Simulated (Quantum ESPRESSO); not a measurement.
**Electric field gradients in Cs2LiLaCl6**

```
CELL_PARAMETERS angstrom
      0.00000     5.42738     5.42738
      5.42738     0.00000     5.42738
      5.42738     5.42738     0.00000
ATOMIC_POSITIONS crystal
  Cs 0.75000 0.75000 0.75000
  Cs 0.25000 0.25000 0.25000
  Li 0.50000 0.50000 0.50000
  La 0.00000 0.00000 0.00000
  Cl 0.74384 0.25616 0.25616
  Cl 0.25616 0.74384 0.74384
  Cl 0.25616 0.74384 0.25616
  Cl 0.74384 0.25616 0.74384
  Cl 0.25616 0.25616 0.74384
  Cl 0.74384 0.74384 0.25616
```
The geometry is a computed Materials Project entry, not a measured one. It is Cs2LiLaCl6 in Fm-3m; whether this form has been observed was not checked. Stability against distortions was not tested. The run has no spin polarisation.

Computed: field gradients by a PBE PAW density (pw.x of a modified build of Quantum ESPRESSO, JTH datasets) with the all-electron reconstruction of Petrilli and co-workers, 30 Ha, k-mesh 4×4×4 through Γ.

```csv
site,site symmetry,Vzz (a.u.),η_Q,∣C_Q∣ (MHz)
"Cs (atoms 1, 2)",-43m,0,–,0 (¹³³Cs)
Li (atom 3),m-3m,0,–,0 (⁷Li)
La (atom 4),m-3m,0,–,0 (¹³⁹La)
"Cl (atoms 5, 6, 7, 8, 9, 10)",4mm,0.314,0.00,6.02 (³⁵Cl)
```

Quadrupole moments taken as inputs (sizes, barn, from the tables of PySCF and pymatgen): ¹³³Cs 0.00343, ⁷Li 0.0401, ¹³⁹La 0.2, ³⁵Cl 0.0817.

Principal values are ordered |Vxx| ≤ |Vyy| ≤ |Vzz|, η = (Vxx − Vyy)/Vzz, and C_Q = eQVzz/h is given by its size. Cores are frozen. Against all-electron runs on small test molecules, this scheme's |Vzz| missed by −3 to −9 % on Cl.
